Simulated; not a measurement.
Starting cell, hypothetical Be (diamond):

```
Be
1.0
    0.00000     4.87408     4.87408
    2.43704     0.00000     2.43704
    2.43704     2.43704     0.00000
Be
4
Direct
  0.37500   0.75000   0.75000
  0.87500   0.75000   0.75000
  0.25000   0.50000   0.50000
  0.75000   0.50000   0.50000
```

The atoms are displaced by Q × the pattern below (from a DFPT mode at L = (0.5, 0.0, 0.0), largest move 1; Q in Å), at fixed cell. (q is in reciprocal vectors of the primitive cell; the cell shown is doubled to hold the pattern.)

```csv
atom,x,y,z
Be1,0.577,-0.577,-0.577
Be2,-0.577,0.577,0.577
Be3,-0.577,0.577,0.577
Be4,0.577,-0.577,-0.577
```

The numbers are results of PBEsol (plane waves to 420 eV, PAW, scalar-relativistic), not measurements. k mesh 8×16×16 (Γ-centred), Fermi-Dirac smearing 0.05 eV. With partly filled bands, energies and forces of such displacements shift with the k mesh and the smearing. Be was placed on the diamond prototype; in this space group it isn't among the measured cells at hand, so it is a hypothetical phase, unless it forms under other conditions; the measured ambient cells at hand have space group No. 194. Be was relaxed with its symmetry unable to fall.

| Q (Å) | −dE/dQ from forces (eV/Å) |
|---|---|
| -0.660 | -2.220 |
| -0.550 | -3.713 |
| -0.440 | -4.531 |
| -0.330 | -4.503 |
| -0.220 | -3.580 |
| -0.110 | -1.896 |
| 0.000 | 0.000 |
| 0.110 | 1.896 |
| 0.220 | 3.580 |
| 0.330 | 4.503 |
| 0.440 | 4.531 |
| 0.550 | 3.713 |
| 0.660 | 2.220 |

What harmonic wavenumber does the curvature at Q = 0 give?

364i cm⁻¹. E″ = -17.56 eV/Å², M = Σ mᵢ|uᵢ|² = 36.0 u, ν̃ = 521.5·√(|E″|/M), imaginary since E″ < 0.

(A displaced cell: forces are minus the slopes of the energy, force constants its curvatures, and phonons follow from these.)
